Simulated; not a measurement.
**Question.** ZrGe2 in space group Cmcm (No. 63; Zr on 4c, Ge on 4c, Ge on 4c) is relaxed with PBEsol in a plane-wave PAW code. What lattice parameters of the conventional cell result?

**Answer.** a = 3.797 Å, b = 14.912 Å, c = 3.763 Å.

**Question.** Give the free coordinates with the occupied sites.

**Answer.** In one choice of origin and axes:

| atom | site | symmetry | x | y | z |
|---|---|---|---|---|---|
| Zr | 4c | m2m | 0.0000 | 0.1045 | 0.7500 |
| Ge | 4c | m2m | 0.0000 | 0.5595 | 0.2500 |
| Ge | 4c | m2m | 0.0000 | 0.2502 | 0.2500 |

**Question.** Is it a metal or does it have a gap at this level?

**Answer.** No gap at this level.

The workflow started from a Materials Project entry (that database holds measured and hypothetical structures alike); the Crystallography Open Database files this formula in space group No. 63, but the cells were not matched. Its standing as an ambient phase is unchecked. The PBEsol relaxation kept the symmetry of its start; its stability against distortions is not shown here. No spin polarisation was allowed. Scalar-relativistic: spin–orbit coupling is off unless named, which matters more the heavier the elements.

Potentials: the later of the program's two PAW sets.
